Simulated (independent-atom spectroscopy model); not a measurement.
Ion backscattering of ZrAlPd

Material: ZrAlPd, density 7.1 g/cm³ (from a DFT-relaxed cell). Simulated ion backscattering from a thin film (Rutherford cross sections with L'Ecuyer screening, mean atomic weights, no energy loss or resonances); ideal resolution, and atoms about as light as the ion give no peak.

Conditions: 2.3 MeV ⁴He ions, scattering angle 120°.

```tsv
energy (keV)	assignment	relative intensity	kinematic factor	cross section (b/sr)
1468	Al	7.8	0.6384	0.287
2016	Zr	75.7	0.8766	2.76
2054	Pd	100.0	0.8932	3.65
```

Q: How do the shares of the listed intensity compare with the atomic fractions?

A: Pd: 54.5 % of the intensity, 33.3 % of the atoms; Zr: 41.2 % of the intensity, 33.3 % of the atoms; Al: 4.3 % of the intensity, 33.3 % of the atoms. The Rutherford cross section grows roughly as Z².
